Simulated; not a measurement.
CdGaH14O7F5 — 17O NMR of the central transition

Cell: a computed structure from the Materials Project (it need not be an observed phase).

Space group P-1 (No. 2); a = 5.9973, b = 9.4761, c = 10.1305 Å, α = 107.84°, β = 102.01°, γ = 95.56°.

| site | Wyckoff | site symmetry | x | y | z |
| --- | --- | --- | --- | --- | --- |
| Cd | 2i | 1 | 0.5756 | 0.3204 | 0.2492 |
| Ga | 2i | 1 | 0.9436 | 0.1797 | 0.7514 |
| H5 | 2i | 1 | 0.1035 | 0.4055 | 0.5881 |
| H6 | 2i | 1 | 0.2083 | 0.0870 | 0.5760 |
| H7 | 2i | 1 | 0.6174 | 0.8290 | 0.2679 |
| H8 | 2i | 1 | 0.2600 | 0.5098 | 0.9245 |
| H9 | 2i | 1 | 0.1970 | 0.5107 | 0.2493 |
| H11 | 2i | 1 | 0.6044 | 0.8538 | 0.5797 |
| H13 | 2i | 1 | 0.6692 | 0.3166 | 0.9761 |
| H14 | 2i | 1 | 0.1677 | 0.3864 | 0.0955 |
| H15 | 2i | 1 | 0.6750 | 0.6217 | 0.4710 |
| H16 | 2i | 1 | 0.9709 | 0.7099 | 0.7469 |
| H18 | 2i | 1 | 0.6693 | 0.9915 | 0.8815 |
| H19 | 2i | 1 | 0.7565 | 0.9134 | 0.9953 |
| H20 | 2i | 1 | 0.3710 | 0.7385 | 0.4858 |
| H21 | 2i | 1 | 0.9231 | 0.1237 | 0.2348 |
| O33 | 2i | 1 | 0.2403 | 0.4581 | 0.5728 |
| O34 | 2i | 1 | 0.3664 | 0.0970 | 0.0913 |
| O35 | 2i | 1 | 0.7846 | 0.5942 | 0.7993 |
| O36 | 2i | 1 | 0.2258 | 0.1652 | 0.6715 |
| O40 | 2i | 1 | 0.9188 | 0.2309 | 0.2854 |
| O42 | 2i | 1 | 0.3459 | 0.6088 | 0.9349 |
| O43 | 2i | 1 | 0.4829 | 0.2481 | 0.4399 |
| F47 | 2i | 1 | 0.1416 | 0.6795 | 0.3479 |
| F49 | 2i | 1 | 0.9587 | 0.9518 | 0.1463 |
| F50 | 2i | 1 | 0.2230 | 0.9867 | 0.4163 |
| F52 | 2i | 1 | 0.6607 | 0.1809 | 0.8180 |
| F53 | 2i | 1 | 0.8960 | 0.6520 | 0.0845 |

One atom of each set is listed.

All values are calculated (DFT, r2SCAN, plane waves and PAW, scalar-relativistic, 500 eV cutoff, Γ-centred 4×3×3 k-points, Fermi–Dirac smearing 0.02 eV), not measured.

17O has I = 5/2 and Q = -25.58 mb (Pyykkö 2018); at 11.7 T its Larmor frequency is ν₀ = 67.6 MHz. Only the quadrupole interaction is simulated: positions count from each site's isotropic chemical shift, and shift anisotropy, dipolar and J coupling are left out.

**Question.** What does the 17O spectrum (static powder) show for each site?

**Answer.** 

```tsv
site	first shell	C_Q (MHz)	η	P_Q (MHz)	δ_QIS (ppm)	breadth (kHz)
O33	2 H at 0.98–0.99 Å, 1 Cd at 2.30 Å	8.93	0.68	9.58	-121	59.5
O34	2 H at 0.98–0.99 Å, 1 Cd at 2.28 Å	9.82	0.61	10.4	-142	69.2
O35	2 H at 0.99–1.00 Å, angle 107°; also 1 H at 1.76 Å, 1 Cd at 2.39 Å	7.65	0.81	8.45	-93.9	47.2
O36	2 H at 1.00 Å, 1 Ga at 2.02 Å	9.01	0.50	9.38	-116	54.5
O40	2 H at 0.99 Å, angle 105°; also 1 Cd at 2.30 Å	7.85	0.75	8.57	-96.5	48.1
O42	2 H at 0.99 Å, 1 Cd at 2.28 Å	9.22	0.62	9.79	-126	61.4
O43	2 H at 0.99–1.00 Å, angle 107°; also 1 H at 1.77 Å, 1 Cd at 2.39 Å	7.34	0.85	8.18	-88.0	44.3
```

δ_QIS = −(ν_Q²/30ν₀²)[I(I+1) − 3/4](1 + η²/3) × 10⁶ ppm with ν_Q = 3|C_Q|/[2I(2I−1)]; it falls as 1/B₀² in ppm, and the breadth as 1/B₀ in kHz.


The largest force is 0.5 eV/Å, so the atoms aren't at the calculated equilibrium and relaxing them would move these values. Without spin–orbit coupling (the program notes it for Cd) the gradients can shift by some per cent, and by up to a factor of two, as the program warns.

Run time: the run behind this (56 atoms in its input) needed 8.4 min (wall time) on one thread of Arm Neoverse V1, with a peak memory of 2.6 GiB. The command was `dft run input.yaml --threads 1 --pin off --max-ram 3072MiB --backend cpu --events-out ev --progress --plain --runs-dir out`. The host was shared, so the time is rough. The program was a development build.
